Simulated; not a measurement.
One crystal and one scan (frozen-phonon scan) at two levels, PBE (plane waves to 420 eV, PAW, scalar-relativistic) and PBEsol (plane waves to 420 eV, PAW, scalar-relativistic), each from its own relaxed cell and on its own mesh. The cell shown is that of PBE.

Relaxed TiC (rock salt):

```
CELL_PARAMETERS angstrom
      0.00000     4.33294     4.33294
      2.16647     0.00000     2.16647
      2.16647     2.16647     0.00000
ATOMIC_POSITIONS crystal
  Ti 0.00000 0.00000 0.00000
  Ti 0.50000 0.00000 0.00000
  C  0.25000 0.50000 0.50000
  C  0.75000 0.50000 0.50000
```

A phonon eigenvector at L = (0.5, 0.0, 0.0) is frozen into this cell: atom i moves by Q times the vector below, so Q is the largest atomic displacement, in Å. The cell is held. (q is in reciprocal vectors of the primitive cell; the cell shown is doubled to hold the pattern.)

```csv
atom,x,y,z
Ti1,-0.577,0.577,0.577
Ti2,0.577,-0.577,-0.577
```

Atoms not listed stay in place.

The relaxation of TiC began in Pnma and ended in this group. TiC is run without spin polarisation. TiC was relaxed with its symmetry unable to fall. With partly filled bands, energies and forces of such displacements shift with the k mesh and the smearing. Percentages come from the unrounded values. Both scans cover Q from -0.280 to 0.280 Å.

```csv
quantity,PBE,PBEsol,PBE − PBEsol
Lattice constant a (Å),4.333,4.293,+0.040 (+0.9 %)
Energy at Q = 0.280 Å (meV/cell),2627,2771,-144 (-5.2 %)
Harmonic wavenumber from the curvature (finite differences) (cm⁻¹ (negative: imaginary)),448,461,-13 (-2.8 %)
```

PBE gives the higher value for: lattice constant a. PBE gives the lower value for: energy at Q = 0.280 Å; harmonic wavenumber from the curvature. Both give the same space group of the distorted cell: R-3m (No. 166), lowered from Fm-3m.

ΔE (meV/cell), each from the undisplaced structure of its own level:

```
Q (Å)    PBE  PBEsol
------  ----  ------
-0.280  2627    2771
-0.233  1857    1959
-0.187  1205    1272
-0.140   684     723
-0.093   306     324
-0.047    77      81
0.000      0       0
0.047     77      81
0.093    306     324
0.140    684     723
0.187   1205    1272
0.233   1857    1959
0.280   2627    2771
```

(For displaced atoms, the force is minus the slope of the energy, and its curvature is a force constant, which sets phonon frequencies.)
